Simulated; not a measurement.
The cell whose phonons are given is a generated cell of Mg: the first start was made by placing the elements on the sites of a structure type, and the end was not matched to a known phase here, so it may be hypothetical. Known forms of Mg include space group No. 194.

Phonons of a relaxed structure of Mg by density-functional perturbation theory (low response-accuracy setting, no LO–TO term) at Γ and zone-boundary points with q components 0 or ½ of the primitive reciprocal vectors. These are PBEsol (plane waves to 420 eV, PAW, scalar-relativistic) values and carry that method's errors. Γ-centred k-mesh 16×16×16, Fermi–Dirac smearing 0.05 eV. The values are rounded to 5 cm⁻¹; in metals and narrow-gap cells they move by 10 % and more with mesh and smearing.

```
Mg
1.0
    2.99571     0.00000     0.00000
    0.00000     2.99571     0.00000
    0.00000     0.00000     2.99571
Mg
1
Direct
  0.00000   0.00000   0.00000
```

Space group Pm-3m (No. 221), simple cubic type.

```csv
q,wavenumbers (cm⁻¹; i marks imaginary)
Γ,0 (×3)
"X (½, 0, 0)","100i (×2), 240"
"M (½, ½, 0)","155i, 235 (×2)"
"R (½, ½, ½)",240 (×3)
```

Question: What do these wavenumbers say about the structure?

Answer: It is dynamically unstable: imaginary modes at X (½, 0, 0) (100i cm⁻¹), M (½, ½, 0) (155i cm⁻¹).

Question: The atoms are displaced along the most unstable mode at M (½, ½, 0) (largest move 0.15 Å) and cell and atoms are relaxed. What results?

Answer: The pattern moves Mg by 1.00 (largest amplitude of each element, relative to the largest of all) and lowers the symmetry to P4/nmm (No. 129) in a cell of 2 atoms. On relaxation it does not go back: it reaches Fm-3m (No. 225), fcc (Cu type), 0.38 eV/atom below the parent; volume -15.7 %.

Space group Fm-3m (No. 225); a = b = c = 4.492 Å, α = β = γ = 90.00°

```json
[
 {"atom": "Mg", "site": "4b", "symmetry": "m-3m", "x": "0.5000", "y": "0.5000", "z": "0.5000"}
]
```
(The calculation used a cell of 1 atom; values per cell refer to that cell.)

Question: The atoms are displaced along the most unstable mode at X (½, 0, 0) (one member of a degenerate set) (largest move 0.15 Å) and cell and atoms are relaxed. What results?

Answer: The pattern moves Mg by 1.00 (largest amplitude of each element, relative to the largest of all) and lowers the symmetry to Pmma (No. 51) in a cell of 2 atoms. On relaxation it does not go back: it reaches P6/mmm (No. 191), AFLOW prototype A_hP1_191_a (A_f, as in Sn), 0.16 eV/atom below the parent; volume -7.0 %.

Mg is modelled in the hexagonal space group P6/mmm (No. 191), Pearson symbol hP1. Cell: a = 3.071 Å, b = 3.071 Å, c = 3.061 Å, α = 90.00°, β = 90.00°, γ = 120.00°. Mg on 1a is surrounded by 8 Mg at 3.061–3.071 Å. (Neighbours: up to the widest gap in distance over summed covalent radii, below 1.35, at either atom.)

No spin polarisation in the result.
